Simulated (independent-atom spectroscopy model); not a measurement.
## ErGe₃: electron backscattering and penetration

Material: ErGe₃, density 7.958 g/cm³ (from a DFT-relaxed cell). Monte Carlo simulation with 6000 electron tracks, free-atom Dirac elastic cross sections and the Joy-Luo stopping power; no straggling, secondaries or channelling.

Beam tilt 0° from the normal.

```tsv
beam (keV)	backscatter coefficient	mean exit energy / beam energy	depth holding 99 % of tracks (nm)	median deposition depth (nm)	radius holding 90 % of exits (nm)
3	0.37	0.71	69	20	32
5	0.37	0.72	140	42	72
15	0.38	0.73	750	230	410
```

Run: 0.56 s of CPU time on 1 thread of Intel(R) Xeon(R) Processor @ 2.60GHz (shared host), peak memory 0.87 GiB.
